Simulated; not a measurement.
# Hypothetical Ru (diamond), energy against volume

hypothetical Ru (diamond), conventional cell a = b = c = 5.3907 Å, α = β = γ = 90.00°. The calculation uses the primitive cell of 2 atoms, to which meshes and values per cell refer.

E(V) scan at fixed shape, V₀ the volume above. Symmetry pins the atoms to their sites.

The numbers are results of PBEsol (plane waves to 420 eV, PAW, scalar-relativistic), not measurements. k mesh 15×15×15 (Γ-centred), Fermi-Dirac smearing 0.05 eV. Energies are smeared free energies. Stress and pressure are positive under compression. Ru is run without spin polarisation. Ru was placed on the diamond prototype; in this space group it isn't among the measured cells at hand, so it is a hypothetical phase, unless it forms under other conditions; the measured ambient cells at hand have space group No. 194. Ru was relaxed with its symmetry unable to fall. The zero of ΔE is the relaxed starting cell.

```csv
V/V₀,ΔE (meV/atom),P (GPa)
0.900,136,24.5
0.925,73,17.1
0.950,31,10.5
0.975,7,4.9
1.000,0,0.0
1.025,7,-4.3
1.050,25,-7.9
1.075,55,-11.1
1.100,93,-13.9
```

What the scan shows:

Pressure at the smallest volume: 24.5 GPa
Energy cost of the largest compression: 136 meV/atom
Energy cost of the largest expansion: 93 meV/atom
Bulk modulus B₀ (third-order Birch-Murnaghan fit): 182 GPa
Pressure derivative B₀′ (fit): 4.7
Equilibrium volume of the fit: 19.58 Å³/atom
Pressure for 5 % compression (fit): 10.5 GPa

The 9 points together took roughly 40 core-seconds.

(A scan under strain: stresses follow from slopes of the energy per volume, elastic moduli from its curvatures.)
